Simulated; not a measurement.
InAs:
```xyz
2
Lattice="0.0000 2.8751 2.8751 2.8751 0.0000 2.8751 2.8751 2.8751 0.0000" Properties=species:S:1:pos:R:3 pbc="T T T"
As     0.0000     0.0000     0.0000
In     2.8751     2.8751     2.8751
```

Relaxed with PBE. Special points in fractions of this cell's reciprocal vectors: Γ (0.000, 0.000, 0.000); X (0.500, 0.000, 0.500); U (0.625, 0.250, 0.625); K (0.375, 0.375, 0.750); L (0.500, 0.500, 0.500); W (0.500, 0.250, 0.750).

### Question
List the band energies nearest the Fermi level at these points for PBE in a plane-wave PAW code.

### Answer
In eV from the Fermi level; about four levels below and three above (degenerate sets whole), none deeper than 8.9 eV; points with the same levels are listed once.

| k | below | above |
|---|---|---|
| Γ | -0.59 -0.14 -0.14 -0.14 | 7.26 7.26 7.26 |
| X | -4.64 -2.87 -2.17 -2.17 | 3.94 9.27 9.27 |
| U | -4.99 -4.11 -1.53 -0.06 | 5.56 6.79 7.99 |
| L | -6.45 | 0.25 0.25 2.19 |
| W | -4.68 -3.64 -3.64 | 2.26 4.14 6.90 6.90 |

Space group Fm-3m (rock salt). The cell is a constructed one: a structure type filled with these elements; the Crystallography Open Database copy checked does not list it. It is not the phase usual at ambient conditions (space group No. 216). The PBE relaxation kept the symmetry of its start; of distortions, only those at the zone centre were tested. The volume moved by 17 % from the start of the relaxation. Scalar-relativistic: spin–orbit coupling is off unless named, which matters more the heavier the elements.

Potentials: the later of the program's two PAW sets.
